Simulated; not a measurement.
GdN:
```xyz
2
Lattice="0.0000 2.4869 2.4869 2.4869 0.0000 2.4869 2.4869 2.4869 0.0000" Properties=species:S:1:pos:R:3 pbc="T T T"
Gd     0.0000     0.0000     0.0000
N      2.4869     2.4869     2.4869
```
The run started spin-polarised and ended ferromagnetic.

Relaxed with r²SCAN. Special points in fractions of this cell's reciprocal vectors: Γ (0.000, 0.000, 0.000); X (0.500, 0.000, 0.500); U (0.625, 0.250, 0.625); K (0.375, 0.375, 0.750); L (0.500, 0.500, 0.500); W (0.500, 0.250, 0.750).

Task: List the band energies nearest the Fermi level at these points for plane-wave PAW r²SCAN.

Result: In eV from the Fermi level; about four levels below and three above (degenerate sets whole), none deeper than 8.9 eV; … stands for higher levels left out; points with the same levels are listed once.

```tsv
k	below	above
Γ ↑	-3.88 -3.66 -3.66 -3.66	0.16 0.16 0.16
X ↑	-1.61 -0.36 -0.31 -0.31	6.65 6.87 …
U ↑	-3.71 -3.71 -2.40 -1.77 -1.49	2.15 6.08 6.82
L ↑	-3.66 -3.65 -2.80 -2.80	5.42 6.07 6.07
W ↑	-3.67 -2.29 -1.74 -1.74	3.76 3.76 7.03
Γ ↓	-0.93 -0.93 -0.93	2.85 3.53 3.53 3.53
X ↓	-1.23 -0.90 -0.90	0.44 3.23 3.29
U ↓	-2.36 -1.74 -1.41	2.12 3.19 3.20
L ↓	-4.22 -2.71 -2.71	2.99 3.15 3.15
W ↓	-2.64 -1.45 -1.45	2.80 2.80 3.30 3.30
```

Space group Fm-3m (rock salt). Symmetry was held in the r²SCAN relaxation. Magnetic state: ferromagnetic, chosen from 3 collinear starts compared on coarse meshes (ties went to the first, and starts can fall back to one state), not a proven ground state. The 4f shell is in the valence, and the state reached may lie above the lowest one. Other orbital occupations within this spin state were not tried. No Hubbard U is applied. A small band overlap can be real or an error of a semilocal functional. The Fermi level of a semimetal is unsure by some 0.05 eV on such meshes. Spin–orbit coupling is left out wherever it is not named.

Potentials: the later of the program's two PAW sets.
